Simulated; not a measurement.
A distorted cell of FeCo (CsCl type):

```xyz
2
Lattice="2.8388 0.0000 0.0000 0.0000 2.8388 0.0000 0.0000 0.0000 2.8388" Properties=species:S:1:pos:R:3 pbc="T T T"
Fe     0.0000     0.0000     0.0000
Co     1.1931     1.1931     1.1931
```

Calculation: r2SCAN (plane waves to 500 eV, PAW, scalar-relativistic). k mesh 13×13×13 (Γ-centred), Fermi-Dirac smearing 0.05 eV. Energies are smeared free energies. Compression counts positive. With partly filled bands, energies and forces of such displacements shift with the k mesh and the smearing. On this mesh the relaxed cell isn't quite at rest: it carries a pressure of 0.1 GPa (compression positive) at the zero of the scan. FeCo was relaxed with its symmetry unable to fall. Relaxed FeCo ends ferromagnetic. The PAW data are the program's earlier set. Other magnetic orders were not checked, so this need not be the ground state.

Question: Predict the force on every atom, in eV/Å.

Answer: 
```csv
atom,Fx,Fy,Fz
Fe1,-2.364,-2.364,-2.364
Co2,2.364,2.364,2.364
```

Question: Give the stress tensor in GPa and the pressure.

Answer: 
```
   12.7      8.5      8.5
    8.5     12.7      8.5
    8.5      8.5     12.7
```
The pressure, a third of the trace, is 12.7 GPa.

Question: In it atom 2 sits (-0.226, -0.226, -0.226) Å away from its relaxed site. What is its energy relative to the relaxed cell?

Answer: 707 meV/cell.

(For displaced atoms, the force is minus the slope of the energy, and its curvature is a force constant, which sets phonon frequencies.)
